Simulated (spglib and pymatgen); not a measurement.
Space group P3m1 (No. 156); a = 3.8081 Å, b = 3.8081 Å, c = 56.0365 Å, α = 90.00°, β = 90.00°, γ = 120.00°

```csv
atom,site,symmetry,x,y,z
Zn,1a,3m.,0.0000,0.0000,0.1666
Zn,1a,3m.,0.0000,0.0000,0.4445
Zn,1c,3m.,0.6667,0.3333,0.3333
Zn,1a,3m.,0.0000,0.0000,0.5556
Zn,1a,3m.,0.0000,0.0000,0.7222
Zn,1b,3m.,0.3333,0.6667,0.0556
Zn,1b,3m.,0.3333,0.6667,0.6111
Zn,1c,3m.,0.6667,0.3333,0.1111
Zn,1a,3m.,0.0000,0.0000,0.0001
Zn,1b,3m.,0.3333,0.6667,0.2222
Zn,1a,3m.,0.0000,0.0000,0.2779
Zn,1c,3m.,0.6667,0.3333,0.7778
Zn,1c,3m.,0.6667,0.3333,0.9445
Zn,1b,3m.,0.3333,0.6667,0.3889
Zn,1b,3m.,0.3333,0.6667,0.8334
Zn,1c,3m.,0.6667,0.3333,0.6667
Zn,1c,3m.,0.6667,0.3333,0.5000
Zn,1a,3m.,0.0000,0.0000,0.8889
S,1a,3m.,0.0000,0.0000,0.9305
S,1a,3m.,0.0000,0.0000,0.0417
S,1c,3m.,0.6667,0.3333,0.7083
S,1a,3m.,0.0000,0.0000,0.5972
S,1b,3m.,0.3333,0.6667,0.4305
S,1a,3m.,0.0000,0.0000,0.3195
S,1c,3m.,0.6667,0.3333,0.1527
S,1c,3m.,0.6667,0.3333,0.3750
S,1b,3m.,0.3333,0.6667,0.0972
S,1c,3m.,0.6667,0.3333,0.9861
S,1c,3m.,0.6667,0.3333,0.8195
S,1a,3m.,0.0000,0.0000,0.7639
S,1b,3m.,0.3333,0.6667,0.6528
S,1a,3m.,0.0000,0.0000,0.4861
S,1c,3m.,0.6667,0.3333,0.5417
S,1b,3m.,0.3333,0.6667,0.2640
S,1a,3m.,0.0000,0.0000,0.2082
S,1b,3m.,0.3333,0.6667,0.8750
```

Primitive lattice vectors (Å):
```
 3.8081   0.0000   0.0000
-1.9041   3.2979   0.0000
 0.0000   0.0000  56.0365
```

Problem. Compute the reciprocal basis b1, b2, b3 (a_i·b_j = 2π δ_ij).

Solution. rows in 1/Å:
```
1.6499  0.9526  0.0000
0.0000  1.9052  0.0000
0.0000  0.0000  0.1121
```

Zone volume 0.3525 Å⁻³.

Problem. How many irreducible k-points remain of a Γ-centred 18×18×1 mesh, with time reversal?

Solution. 37 of 324.

The structure is the DFT-relaxed one (GGA, GGA+U or r2SCAN) of Materials Project entry mp-556363. (spglib and pymatgen; tolerance 0.01 Å.)
